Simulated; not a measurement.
Li6MgBr8 in space group Fm-3m (No. 225; Li on 24d, Mg on 4a, Br on 8c, Br on 24e) under volume change, r²SCAN (plane waves, PAW), shape and atoms relaxed at each volume.

```
V (Å³/atom)  E − E(relaxed) (meV/atom)  P (GPa)  gap on the k-mesh (eV)
-----------  -------------------------  -------  ----------------------
20.075                            16.5     2.93                    5.71
20.737                             6.9     1.78                    5.68
21.399                             1.6     0.82                    5.63
22.061                             0.0     0.00                    5.57
22.723                               …        …                       …
23.384                               …        …                       …
24.046                            11.7    -1.74                    5.36
```

Task: Complete the blanks.

Result: 
- 23.384, E − E(relaxed) (meV/atom): 5.5
- 23.384, P (GPa): -1.26
- 23.384, gap on the k-mesh (eV): 5.43
- 22.723, E − E(relaxed) (meV/atom): 1.5
- 22.723, P (GPa): -0.68
- 22.723, gap on the k-mesh (eV): 5.51

Task: What does a third-order Birch–Murnaghan fit give for V₀, B₀ and B′?

Result: V₀ = 22.06 Å³/atom, B₀ = 24.8 GPa, B′ = 4.7.

Task: How does the gap respond to pressure near equilibrium?

Result: dE_g/d ln V ≈ -2.0 eV, so dE_g/dP = −(dE_g/d ln V)/B₀ ≈ 81 meV/GPa (for the gap sampled on this mesh).

The first step of the workflow began from a Materials Project structure, measured or hypothetical; the Crystallography Open Database copy checked does not list it. Whether it is the stable phase at ambient conditions was not checked. The cell was relaxed with r²SCAN under the symmetry of its start; its stability against distortions is not shown here. Scalar-relativistic: spin–orbit coupling is off unless named, which matters more the heavier the elements.

Potentials: the later of the program's two PAW sets.
